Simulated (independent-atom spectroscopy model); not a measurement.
Simulated microprobe data: single-scattering Monte Carlo (8000 tracks, Dirac elastic cross sections, Joy-Luo stopping), k-ratios against notional pure-element standards, absorption on the way out, no fluorescence or Coster-Kronig feeding. H to Be give no line.

Question: At 5 keV and take-off angle 52.5° a compound of density 5.882 g/cm³ gives the k-ratios Ta Mα 0.530, S Kα 0.448. It holds only these elements. What is its simplest formula?

Answer: The composition follows by iterating the matrix correction: TaS₃, with mass fractions Ta 65.3 %, S 34.7 %. The matrix corrections, mass fraction over k-ratio, are Ta 1.23, S 0.77; the escaping fractions of the generated X-rays are Ta 0.97, S 0.94.

Run: 0.16 s of CPU time on 1 thread of Intel(R) Xeon(R) Processor @ 2.60GHz (shared host), peak memory 0.87 GiB. The time includes the standards where they had not yet been cached.
